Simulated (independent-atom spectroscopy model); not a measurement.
**X-ray fluorescence of Y₅Pt₃**

Material: Y₅Pt₃, density 8.929 g/cm³ (from a DFT-relaxed cell). Calculated with the Sherman equation for a thick sample under monochromatic light: primary fluorescence only, ideal detector. Only a fixed set of main lines is modelled (Kα, Kβ; from Sc Lℓ, Lη, Lα, Lβ1-4,6,15, Lγ1-3; from Gd Mα and Mβ, which are rough), and Siegbahn partners within 80 eV are merged at their weighted mean. Lines under 1 keV or 0.3 % are left out.

Conditions: 12 keV photons, incidence 90°, take-off 30° from the surface.

| energy (keV) | assignment | relative intensity | depth (μm) |
| --- | --- | --- | --- |
| 2.050 | Pt Mα1,2 | 2.4 | 0.59 |
| 2.127 | Pt Mβ | 0.44 | 0.32 |
| 8.266 | Pt Lℓ | 4.4 | 2.6 |
| 9.362 | Pt Lα2 | 11.2 | 3.3 |
| 9.443 | Pt Lα1 | 100.0 | 3.3 |
| 10.840 | Pt Lβ6 | 1.7 | 4.1 |
| 11.248 | Pt Lβ2,15 | 26.9 | 4.4 |

The depth is the 1/e sampling depth of each line in this geometry.

No peak is listed for Y: its lines are not excited, lie outside the range or fall under the cut.
